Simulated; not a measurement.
All numbers below come from DFT PBE, scalar-relativistic, plane waves, PAW. All cells share a 420 eV cutoff and Γ-centred k meshes spaced at most about 0.3 Å⁻¹ (about 0.25 or finer for metals, 2π included). No spin polarisation.

These are static total energies at zero pressure.

Two relaxed structures of TlZn2:

A.

Space group P-3m1 (No. 164). a = 3.410 Å, b = 3.410 Å, c = 6.413 Å, α = 90.00°, β = 90.00°, γ = 120.00°
| atom | site | symmetry | x | y | z |
| --- | --- | --- | --- | --- | --- |
| Zn | 2d | 3m. | 0.3333 | 0.6667 | 0.8643 |
| Tl | 1b | -3m. | 0.0000 | 0.0000 | 0.5000 |

B.

Space group P6/mmm (No. 191). a = 4.465 Å, b = 4.465 Å, c = 3.847 Å, α = 90.00°, β = 90.00°, γ = 120.00°
```json
{"atom": "Zn", "site": "2d", "symmetry": "-6m2", "x": "0.3333", "y": "0.6667", "z": "0.5000"}
{"atom": "Tl", "site": "1a", "symmetry": "6/mmm", "x": "0.0000", "y": "0.0000", "z": "0.0000"}
```

**Question.** Which is lower in energy, and by how much?

**Answer.** B is lower, by 24 meV/atom. A has space group P-3m1 (No. 164), 21.5 Å³/atom and no gap on its mesh; B has the AlB2 type, space group P6/mmm (No. 191), 22.1 Å³/atom and no gap. Counting all near atoms (those within 1.25 times the shortest distance at each site; a plus sign parts nearer from farther groups), A has Tl 6+6, Zn 3+3 and B has Tl 12+2, Zn 3+6. Even the lower one lies +0.16 eV/atom against the reference forms of the elements (uncorrected), so neither is stable at this level. Both come from invented guesses.

For metals, differences of a few meV/atom aren't resolved. These runs have no spin–orbit coupling, which can matter for Tl. Cells relaxed within their symmetry can be saddle points.
